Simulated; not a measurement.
Given:

Mo (hcp (Mg type), P6_3/mmc), a = 2.730 Å, b = 2.730 Å, c = 4.837 Å, α = 90.00°, β = 90.00°, γ = 120.00°.

This is the PBEsol-relaxed structure.

Task: All from PBEsol (plane waves, PAW), unless another level is named. Estimate the density of states at the Fermi level.

Result: 1.3 states/eV per atom (mean over ±0.08 eV).

Task: Give the gap with spin–orbit coupling.

Result: none (metallic).

The start of the workflow was typed in or built on a structure type; the Crystallography Open Database copy checked does not list it. It is not the phase usual at ambient conditions (space group No. 229). The PBEsol relaxation kept the symmetry of its start; of distortions, only those at the zone centre were tested, and some modes there are weakly imaginary. No spin polarisation was allowed. Axis ratios of metals converge slowly with the k-mesh, so a and c are less sure than the volume. Spin–orbit coupling is left out wherever it is not named.

Potentials: the earlier of the program's two PAW sets. The files were generated under PBE; for other functionals the program regenerates the frozen cores, and for LDA and PBEsol the local potential too.
